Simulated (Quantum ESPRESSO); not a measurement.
# Electric field gradients in Cs2NaYBr6 (changed cell)

```
CELL_PARAMETERS angstrom
      0.00000     5.81353     5.64085
      5.81353     0.00000     5.64085
      5.81353     5.81353     0.00000
ATOMIC_POSITIONS crystal
  Cs 0.75000 0.75000 0.75000
  Cs 0.25000 0.25000 0.25000
  Na 0.50000 0.50000 0.50000
  Y  0.00000 0.00000 0.00000
  Br 0.75875 0.24125 0.24125
  Br 0.24125 0.75875 0.75875
  Br 0.24125 0.75875 0.24125
  Br 0.75875 0.24125 0.75875
  Br 0.24594 0.24594 0.75406
  Br 0.75406 0.75406 0.24594
```
The cell was made here from a computed Materials Project entry: strained by -2 % along the cube axis and by +1 % across it, atoms relaxed (PBE without dispersion, pw.x of a modified build of Quantum ESPRESSO, symmetry kept). The parent is Cs2NaYBr6 in Fm-3m; whether this form has been observed was not checked. Stability against distortions was not tested. The run has no spin polarisation.

Principal values are ordered |Vxx| ≤ |Vyy| ≤ |Vzz|, η = (Vxx − Vyy)/Vzz, and C_Q = eQVzz/h is given by its size. Cores are frozen. Against all-electron runs on small test molecules, this scheme's |Vzz| missed by −5 % on Br. Na, Y had no test against all-electron runs.

Quadrupole moments taken as inputs (sizes, barn, from the tables of PySCF and pymatgen): ¹³³Cs 0.00343, ²³Na 0.104, ⁷⁹Br 0.313.

Task: What do the calculations give at each independent site (field gradients by the PAW reconstruction of the field gradient on a scalar-relativistic PBE ground state (Quantum ESPRESSO, JTH datasets), 30 Ha, k-mesh 4×4×4 through Γ)?

Result: 
| site | site symmetry | Vzz (10²¹ V/m²) | η_Q | ∣C_Q∣ (MHz) |
|---|---|---|---|---|
| Cs (atoms 1, 2) | -4m2 | under 0.2 | – | under 0.016 (¹³³Cs) |
| Na (atom 3) | 4/mmm | -0.37 | 0.00 | 0.93 (²³Na) |
| Y (atom 4) | 4/mmm | -0.90 | 0.00 | – |
| Br1 (atoms 5, 6, 7, 8) | m2m | 9.98 | 0.09 | 75.5 (⁷⁹Br) |
| Br2 (atoms 9, 10) | 4mm | 9.69 | 0.00 | 73.3 (⁷⁹Br) |
